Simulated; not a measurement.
Data:

CrO$_{2}$:
```cif
data_Cr2O4
_chemical_formula_sum 'Cr2 O4'
_space_group_name_H-M_alt 'P 1'
_space_group_IT_number 1
_cell_length_a 4.39199
_cell_length_b 4.39199
_cell_length_c 2.88840
_cell_angle_alpha 90.000
_cell_angle_beta 90.000
_cell_angle_gamma 90.000
loop_
_space_group_symop_operation_xyz
  'x, y, z'
loop_
_atom_site_label
_atom_site_type_symbol
_atom_site_fract_x
_atom_site_fract_y
_atom_site_fract_z
_atom_site_occupancy
Cr1 Cr 0.00000 0.00000 0.50000 1
Cr2 Cr 0.50000 0.50000 0.00000 1
O1 O 0.19663 0.19663 0.00000 1
O2 O 0.80337 0.80337 0.00000 1
O3 O 0.30337 0.69663 0.50000 1
O4 O 0.69663 0.30337 0.50000 1
```
The run is spin-polarised.

This is the PBEsol-relaxed structure.

### Question
All from DFT-PBEsol with PAW potentials, unless another level is named. Estimate the magnetic order.

### Answer
ferromagnetic.

Space group P4_2/mnm (rutile). The cell was relaxed with PBEsol under the symmetry of its start. The final state is ferromagnetic, chosen from 5 collinear starts compared on coarse meshes (ties went to the first, and starts can fall back to one state), not a proven ground state. Textbook magnetic order: ferromagnetic. No Hubbard U is applied.

Potentials: the later of the program's two PAW sets.
